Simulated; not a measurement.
Task: A free-standing CaS layer (two atomic planes of rock-salt type, cut along (001); square, P4/nmm in the vacuum cell, 4 atoms) is relaxed with plane-wave PAW PBE. What in-plane lattice and thickness result?

Result: a = 3.950 Å; 2.97 Å between the outermost nuclei.

Band gap: 2.66 eV (direct). Valence-band maximum: at Γ. Conduction-band minimum: at Γ. Ionisation potential (Kohn–Sham): 4.92 eV. Electron affinity (Kohn–Sham): 2.26 eV. Electron effective mass, in the valley at Γ: 0.31 mₑ. Hole effective mass, in the valley at Γ: band 1: 0.86 mₑ; band 2: 0.28 mₑ.

The layer was typed in or built on a layer type; whether it exists free-standing was not checked. Symmetry was held in the PBE relaxation; whether a distortion lowers the energy is not shown.

Potentials: the later of the program's two PAW sets.
